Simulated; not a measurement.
B:
```xyz
1
Lattice="1.1947 0.6897 1.2944 -1.1947 0.6897 1.2944 0.0000 -1.3795 1.2944" Properties=species:S:1:pos:R:3 pbc="T T T"
B      0.0000     0.0000     0.0000
```

Relaxed with PBE. Special points in fractions of this cell's reciprocal vectors: Γ (0.000, 0.000, 0.000); T (0.500, 0.500, 0.500); H2 (0.644, 0.356, 0.500); H0 (0.500, -0.356, 0.356); L (0.500, 0.000, 0.000); S0 (0.428, -0.428, 0.000); S2 (0.572, 0.000, 0.428); F (0.500, 0.000, 0.500).

List the band energies nearest the Fermi level at these points for the unnamed program at the PBE level (PAW).

In eV from the Fermi level; about four levels below and three above (degenerate sets whole), none deeper than 8.9 eV; … stands for higher levels left out; points with the same levels are listed once.

| k | below | above |
|---|---|---|
| Γ | – | … |
| T | -2.92 | … |
| H2 | -1.63 | 1.12 … |
| L | -6.65 | … |
| S0 | -4.45 -2.21 | … |
| F | -4.97 | 0.50 … |

Space group R-3m (simple rhombohedral). The cell is a constructed one: a structure type filled with these elements. Its sites differ from those of the usual phase in this space group: another stacking or structure type. Symmetry was held in the PBE relaxation; its stability against distortions is not shown here. The volume moved by -34 % from the start of the relaxation.

Potentials: the later of the program's two PAW sets.
